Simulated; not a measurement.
# MoS2: ³³S NMR of the central transition

Cell: a computed structure from the Materials Project (it need not be an observed phase), its atoms then relaxed with PBE in this cell.

Space group P6_3/mmc (No. 194); a = 3.1854, c = 13.1784 Å, γ = 120.00°.

```
site  Wyckoff  site symmetry       x       y       z
  Mo       2b           -6m2  0.0000  0.0000  0.2500
   S       4f            3m.  0.3333  0.6667  0.3684
```

One atom of each set is listed.

Computed with an electronic-structure code: DFT, LDA, plane waves and PAW, scalar-relativistic, collinear spin, 420 eV cutoff, Γ-centred 11×11×3 k-points, Fermi–Dirac smearing 0.02 eV. Start moments as typed (μB): 2 on each Mo, none on the rest.

³³S has I = 3/2 and Q = -69.40 mb (Pyykkö 2018); at 9.4 T its Larmor frequency is ν₀ = 30.8 MHz. Only the quadrupole interaction is simulated: positions count from each site's isotropic chemical shift, and shift anisotropy, dipolar and J coupling are left out.

Simulated pattern of one S site (static powder, Gaussian broadening 10 kHz):

| offset (kHz) | height |
| --- | --- |
| -262.3 | 0 |
| -244.1 | 90 |
| -225.8 | 100 |
| -207.6 | 64 |
| -189.4 | 52 |
| -171.2 | 45 |
| -153.0 | 41 |
| -134.8 | 39 |
| -116.5 | 36 |
| -98.3 | 35 |
| -80.1 | 34 |
| -61.9 | 34 |
| -43.7 | 33 |
| -25.4 | 33 |
| -7.2 | 32 |
| 11.0 | 26 |
| 29.2 | 27 |
| 47.4 | 29 |
| 65.6 | 32 |
| 83.9 | 37 |
| 102.1 | 45 |
| 120.3 | 71 |
| 138.5 | 64 |
| 156.7 | 0 |

Problem. Which |C_Q| and η does the pattern imply?

Solution. The pattern spans 377 kHz before broadening and its centre of gravity is at -72.4 kHz, which fixes P_Q; the places of the horns and steps fix η. That gives P_Q = 9.44 MHz, |C_Q| = 9.44 MHz and η = 0.00. The sign of C_Q can't be read from the pattern.

An axis of threefold or higher order runs through S, so V_zz lies along it and η is zero.

With ν_Q/ν₀ up to 0.15, terms beyond second order are no longer negligible.

At this cell the LDA pressure is -6 GPa, so with LDA the cell would shrink if it were relaxed. The largest force is 0.5 eV/Å, so the atoms aren't at the calculated equilibrium and relaxing them would move these values. Without spin–orbit coupling (the program notes it for Mo) the gradients can shift by some per cent, and by up to a factor of two, as the program warns. The start moments die out, and the run ends without spin.

Hardware: 4 threads of Intel Xeon 6975P-C (Granite Rapids) (x86_64; 16 cores open to the job, memory cap 8.0 GiB, no GPU), a shared host with a load of 0.4 a core. Wall time 3.7 s, CPU time 12 s, peak memory 0.61 GiB.
